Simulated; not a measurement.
KF (CsCl type, Pm-3m) at seven volumes, the unnamed program at the HSE06 level (PAW), scaled uniformly. One row is withheld.

| V (Å³/atom) | P (GPa) | gap on the k-mesh (eV) |
|---|---|---|
| 15.196 | ? | ? |
| 15.697 | 2.66 | 9.11 |
| 16.198 | 1.23 | 8.85 |
| 16.699 | 0.02 | 8.60 |
| 17.200 | -0.99 | 8.38 |
| 17.701 | -1.84 | 8.17 |
| 18.202 | -2.55 | 7.97 |

Problem. Fit the shown pressures and predict the withheld one.

Solution. P = (3/2)B₀(x^(7/2) − x^(5/2))[1 + (3/4)(B′ − 4)(x − 1)] with x = (V₀/V)^(2/3). Least squares on the six rows gives V₀ = 16.709 Å³/atom, B₀ = 36.6 GPa, B′ = 4.83. At V = 15.196, x = 1.0653 and P = 4.37 GPa. The run itself gave 4.38 GPa.

Problem. Do the same for the gap.

Solution. A parabola in y = ln(V/V₀) gives E_g = 8.60 + (-7.8)y + (6)y² eV; at y = -0.0949 that is 9.39 eV. The run gave 9.40 eV.

The workflow started from a Materials Project entry (that database holds measured and hypothetical structures alike); the Crystallography Open Database copy checked does not list it. It is not the phase usual at ambient conditions (space group No. 225). Symmetry was held in the HSE06 relaxation; whether a distortion lowers the energy is not shown.

Potentials: the later of the program's two PAW sets.
